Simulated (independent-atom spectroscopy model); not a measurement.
## Angle-resolved photoemission from 2.1 nm La₂O₃ on MgO

Simulated: angle-resolved photoelectron peak ratio of a uniform film on a substrate, with effective attenuation lengths from TPP-2M inelastic mean free paths (nominal band gaps) corrected for elastic scattering by the single-scattering albedo, Dirac-Hartree-Slater cross sections, magic-angle geometry in the dipole approximation. Angles are from the surface normal. Film La₂O₃ (6.22 g/cm³) on MgO (3.58 g/cm³), photon energy 1486.7 eV, peaks La 3d5/2 (film) and Mg 1s (substrate).

Attenuation lengths: 1.12 nm for the film peak in the film, 0.488 nm for the substrate peak in the film and 0.545 nm in the substrate.

The ratio is R = R∞·[1 − exp(−d/(L_f cos θ))]/exp(−d/(L_s cos θ)), with L_f and L_s the first two lengths and R∞ = 2.111 the ratio of the bulk signals, which holds the third.

```tsv
emission angle (°)	film/substrate ratio
0	133
10	143
20	179
30	270
```
